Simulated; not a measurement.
Consider the following.

Ga2Cu:
```xyz
3
Lattice="2.8565 0.0000 0.0000 0.0000 2.8565 0.0000 0.0000 0.0000 5.8525" Properties=species:S:1:pos:R:3 pbc="T T T"
Ga     1.4282     1.4282     1.6608
Ga     1.4282     1.4282     4.1917
Cu     0.0000     0.0000     0.0000
```

This is the PBE-relaxed structure.

Task: All from DFT-PBE with PAW potentials, unless another level is named. Predict the density of states at the Fermi level.

Result: 0.28 states/eV per atom (mean over ±0.08 eV).

Task: What about the formation energy from the elements (no fitted shifts)?

Result: -0.078 eV/atom.

Space group P4/mmm. The first step of the workflow began from a Materials Project structure, measured or hypothetical; the Crystallography Open Database files this formula in space group No. 123, but the cells were not matched. Whether it is the stable phase at ambient conditions was not checked. Symmetry was held in the PBE relaxation; its stability against distortions is not shown here. The run is not spin-polarised. The references are the lowest solids computed at this level, not always the standard phases. Spin–orbit coupling is left out wherever it is not named.

Potentials: the earlier of the program's two PAW sets.
